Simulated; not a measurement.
**TaAl2N3 and its competing phases**

Theory: DFT PBE, scalar-relativistic, plane waves, PAW. All cells share a 420 eV cutoff and Γ-centred k meshes spaced at most about 0.3 Å⁻¹ (about 0.25 or finer for metals, 2π included). No spin polarisation.

Energies over the elements count from the elements' standard structures at the same level (N₂ as a molecule), with no fitted energy shifts.

All energies are static (0 K, no zero-point motion). These runs have no spin–orbit coupling, which can matter for Ta.

The competitors are the elements and 11 reference phases of this chemical system (from databases or known types, among them AlN, Ta2Al, Ta2N, Ta3N, Ta3N5, Ta4N3, Ta4N5, Ta5Al3), relaxed at the same level; other known phases may be missing.

The candidate was reached from: a relaxed cell, shaken at random and relaxed again.

```cif
data_structure
_symmetry_space_group_name_H-M 'R3m:H'
_symmetry_Int_Tables_number 160
_cell_length_a 2.9149
_cell_length_b 2.9149
_cell_length_c 22.6992
_cell_angle_alpha 90.000
_cell_angle_beta 90.000
_cell_angle_gamma 120.000
_cell_volume 167.03
loop_
_atom_site_label
_atom_site_type_symbol
_atom_site_symmetry_multiplicity
_atom_site_Wyckoff_symbol
_atom_site_fract_x
_atom_site_fract_y
_atom_site_fract_z
_atom_site_occupancy
Ta1 Ta 3 a 0.33333 0.66667 0.19508 1
Al1 Al 3 a 0.66667 0.33333 0.30814 1
Al2 Al 3 a 0.33333 0.66667 0.07785 1
N1 N 3 a 0.66667 0.33333 0.02798 1
N2 N 3 a 0.00000 0.00000 0.25943 1
N3 N 3 a 0.00000 0.00000 0.13142 1
```

The lowest competing mixture at this composition:

| phase | space group | source | share of atoms | ΔE_f (eV/atom) |
| --- | --- | --- | --- | --- |
| AlN | P6_3mc (No. 186) | COD | 0.6667 | -1.368 |
| TaN | P-62m (No. 189) | Materials Project | 0.3333 | -1.164 |

Problem. What are the hull's energy here, the candidate's formation energy and its margin?

Solution. The hull lies at -1.300 eV/atom, the weighted sum of the last column. The candidate has -1.146 eV/atom, which is 154 meV/atom above it. The candidate matches no cell in the subsets of the Crystallography Open Database and the Materials Project at hand. It is metastable at best. Whether it is a true minimum wasn't tested by phonons.
